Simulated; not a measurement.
Cr3BIr:
```yaml
crystal:
  lattice:
    - [2.79456, 1.61344, 4.47471]
    - [-2.79456, 1.61344, 4.47471]
    - [0.00000, -3.22688, 4.47471]
  atoms:
    - { symbol: Cr, position: [0.00000, 0.50000, 0.00000] }
    - { symbol: Cr, position: [0.50000, 0.00000, 0.00000] }
    - { symbol: Cr, position: [0.00000, 0.00000, 0.50000] }
    - { symbol: Ir, position: [0.00000, 0.00000, 0.00000] }
    - { symbol: B, position: [0.75000, 0.75000, 0.75000] }
    - { symbol: Cr, position: [0.50000, 0.00000, 0.50000] }
    - { symbol: Cr, position: [0.00000, 0.50000, 0.50000] }
    - { symbol: Cr, position: [0.50000, 0.50000, 0.00000] }
    - { symbol: Ir, position: [0.50000, 0.50000, 0.50000] }
    - { symbol: B, position: [0.25000, 0.25000, 0.25000] }
```
The run is spin-polarised; directions of the spins, atom by atom: ↑ ↑ ↑ 0 0 ↓ ↓ ↓ 0 0.

Relaxed with r²SCAN. Special points in fractions of this cell's reciprocal vectors: Γ (0.000, 0.000, 0.000); T (0.500, 0.500, 0.500); H2 (0.747, 0.253, 0.500); H0 (0.500, -0.253, 0.253); L (0.500, 0.000, 0.000); S0 (0.377, -0.377, 0.000); S2 (0.623, 0.000, 0.377); F (0.500, 0.000, 0.500).

Task: List the band energies nearest the Fermi level at these points for r²SCAN in a plane-wave PAW code.

Result: In eV from the Fermi level; about four levels below and three above (degenerate sets whole), none deeper than 8.9 eV; points with the same levels are listed once.

```csv
k,below,above
Γ ↑,-0.95 -0.95 -0.13 -0.13,0.08 0.57 0.57
T ↑,-1.01 -1.01 -0.92 -0.57 -0.57,0.03 0.03 0.61
H2 ↑,-0.68 -0.58 -0.39 -0.19,0.07 0.50 0.71
L ↑,-0.68 -0.62 -0.56 -0.51,0.39 0.52 0.70
S0 ↑,-0.38 -0.18 -0.17 -0.13,0.49 0.69 1.06
F ↑,-0.95 -0.61 -0.52 -0.45,0.53 0.64 0.78
```

Space group R-3m. The start of the workflow was typed in or built on a structure type; neither database checked (COD, Materials Project) lists it. Whether it is the stable phase at ambient conditions was not checked. The cell lies within 0.15 Å of space group Pm-3m, so the lower symmetry may be a remainder of the relaxation or due to the spin order. The cell was relaxed with r²SCAN under the symmetry of its start, as lowered by the spin order; whether a distortion lowers the energy is not shown. Magnetic state: antiferromagnetic, chosen from 4 collinear starts compared on coarse meshes (ties went to the first, and starts can fall back to one state), not a proven ground state. The volume moved by -17 % from the start of the relaxation. Its formation energy is positive at this level, so the cell may be metastable or incomplete. Other orbital occupations within this spin state were not tried. Point labels and valley counts follow the cell and symmetry of the run, lower than the named group. Scalar-relativistic: spin–orbit coupling is off unless named, which matters more the heavier the elements.

Potentials: the earlier of the program's two PAW sets. The files were generated under PBE; for other functionals the program regenerates the frozen cores, and for LDA and PBEsol the local potential too.
